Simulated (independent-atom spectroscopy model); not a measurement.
# Electron backscattering and penetration of CsBaSiHO₄

Material: CsBaSiHO₄, density 4.381 g/cm³ (from a DFT-relaxed cell). Monte Carlo simulation with 6000 electron tracks, free-atom Dirac elastic cross sections and the Joy-Luo stopping power; no straggling, secondaries or channelling.

Input settings:

```yaml
task: "sem"
elements: ["Cs", "Ba", "Si", "H", "O"]
counts: [1, 1, 1, 1, 4]
density: 4.381   # g/cm^3
beam_energy: [2, 3, 30]   # keV
tilt: 30   # deg
```

Beam tilt 30° from the normal.

| beam (keV) | backscatter coefficient | mean exit energy / beam energy | depth holding 99 % of tracks (nm) | median deposition depth (nm) | radius holding 90 % of exits (nm) |
| --- | --- | --- | --- | --- | --- |
| 2 | 0.35 | 0.70 | 60 | 17 | 32 |
| 3 | 0.36 | 0.71 | 110 | 30 | 56 |
| 30 | 0.41 | 0.73 | 4000 | 1200 | 2300 |

Run: 1.1 s of CPU time on 1 thread of Intel(R) Xeon(R) Processor @ 2.60GHz (shared host), peak memory 0.87 GiB.
